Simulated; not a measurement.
Cu:
```
CELL_PARAMETERS angstrom
      2.38744     0.00000     0.00000
     -1.19372     2.06759     0.00000
      0.00000     0.00000    26.00000
ATOMIC_POSITIONS crystal
  Cu 0.00000 0.00000 0.50000
```
The layer is periodic in x and y and isolated along z.

Relaxed with r²SCAN+D4.

Question: All from plane-wave PAW r²SCAN+D4, unless another level is named. Give the electronic character.

Answer: metallic.

Question: Next, the work function?

Answer: roughly 4.7 to 4.9 eV: 4.90 eV with the Fermi level of the self-consistent 30 × 30 k-mesh, 4.72 eV with that of a denser 48 × 48 mesh. Even the first decimal is not converged with the k-mesh.

Space group P6/mmm (flat triangular-type). The layer was typed in or built on a layer type; whether it exists free-standing was not checked. It is flat by the symmetry kept. The cell was relaxed with r²SCAN+D4 under the symmetry of its start; its stability against distortions is not shown here. The run is not spin-polarised. The pairwise dispersion correction was not fitted to metals.

Potentials: the later of the program's two PAW sets.
